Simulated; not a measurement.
Y:
```yaml
crystal:
  lattice:
    - [-1.98638, 1.98638, 1.98638]
    - [1.98638, -1.98638, 1.98638]
    - [1.98638, 1.98638, -1.98638]
  atoms:
    - { symbol: Y, position: [0.00000, 0.00000, 0.00000] }
```

Relaxed with PBEsol. Special points in fractions of this cell's reciprocal vectors: Γ (0.000, 0.000, 0.000); H (0.500, -0.500, 0.500); N (0.000, 0.000, 0.500); P (0.250, 0.250, 0.250).

List the band energies nearest the Fermi level at these points for PBEsol in a plane-wave PAW code.

In eV from the Fermi level; about four levels below and three above (degenerate sets whole), none deeper than 8.9 eV; points with the same levels are listed once.

| k | below | above |
|---|---|---|
| Γ | -4.86 | 1.69 1.69 1.69 |
| H | -1.58 -1.58 | 5.56 5.56 5.56 |
| N | -2.07 | 0.12 0.89 3.68 |
| P | -0.17 -0.17 -0.17 | 4.48 4.48 5.41 |

Space group Im-3m (bcc (W type)). The start of the workflow was typed in or built on a structure type; neither database checked (COD, Materials Project) lists it. It is not the phase usual at ambient conditions (space group No. 194). The PBEsol relaxation kept the symmetry of its start. At this level the phase is dynamically unstable (imaginary phonons). The run is not spin-polarised. Spin–orbit coupling is left out wherever it is not named.

Potentials: the earlier of the program's two PAW sets. The files were generated under PBE; for other functionals the program regenerates the frozen cores, and for LDA and PBEsol the local potential too.
